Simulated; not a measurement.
K$_{2}$Sn$_{2}$O$_{3}$:
```yaml
crystal:
  lattice:
    - [-4.18014, 4.18014, 4.18014]
    - [4.18014, -4.18014, 4.18014]
    - [4.18014, 4.18014, -4.18014]
  atoms:
    - { symbol: K, position: [0.01835, 0.50000, 0.00000] }
    - { symbol: K, position: [0.00000, 0.01835, 0.50000] }
    - { symbol: K, position: [0.48165, 0.48165, 0.48165] }
    - { symbol: K, position: [0.50000, 0.00000, 0.01835] }
    - { symbol: Sn, position: [0.01020, 0.01020, 0.01020] }
    - { symbol: Sn, position: [0.50000, 0.00000, 0.48980] }
    - { symbol: Sn, position: [0.48980, 0.50000, 0.00000] }
    - { symbol: Sn, position: [0.00000, 0.48980, 0.50000] }
    - { symbol: O, position: [0.98330, 0.25000, 0.23330] }
    - { symbol: O, position: [0.51670, 0.75000, 0.26670] }
    - { symbol: O, position: [0.23330, 0.98330, 0.25000] }
    - { symbol: O, position: [0.26670, 0.51670, 0.75000] }
    - { symbol: O, position: [0.25000, 0.23330, 0.98330] }
    - { symbol: O, position: [0.75000, 0.26670, 0.51670] }
```

Relaxed with r²SCAN. Special points in fractions of this cell's reciprocal vectors: Γ (0.000, 0.000, 0.000); H (0.500, -0.500, 0.500); N (0.000, 0.000, 0.500); P (0.250, 0.250, 0.250).

Question: List the band energies nearest the valence-band maximum at these points for plane-wave PAW r²SCAN.

Answer: In eV from the valence-band maximum; about four levels below and three above (degenerate sets whole), none deeper than 8.9 eV; points with the same levels are listed once.

| k | below | above |
|---|---|---|
| Γ | -2.71 -2.71 -2.71 -1.21 -1.21 -1.21 | 1.74 1.74 2.62 2.62 2.62 |
| H | -2.23 -2.23 -2.23 0.00 | 1.54 1.54 1.54 |
| N | -2.49 -2.09 -1.64 -1.51 | 1.78 2.27 3.12 |
| P | -2.36 -2.36 -1.96 -1.96 | 2.86 2.86 3.22 3.22 |

Space group I2_13. The workflow started from a Materials Project entry (that database holds measured and hypothetical structures alike); the Crystallography Open Database copy checked does not list it. COD files the formula under space group No. 166. Whether it is the stable phase at ambient conditions was not checked. The cell was relaxed with r²SCAN under the symmetry of its start; whether a distortion lowers the energy is not shown. Scalar-relativistic: spin–orbit coupling is off unless named, which matters more the heavier the elements.

Potentials: the earlier of the program's two PAW sets.
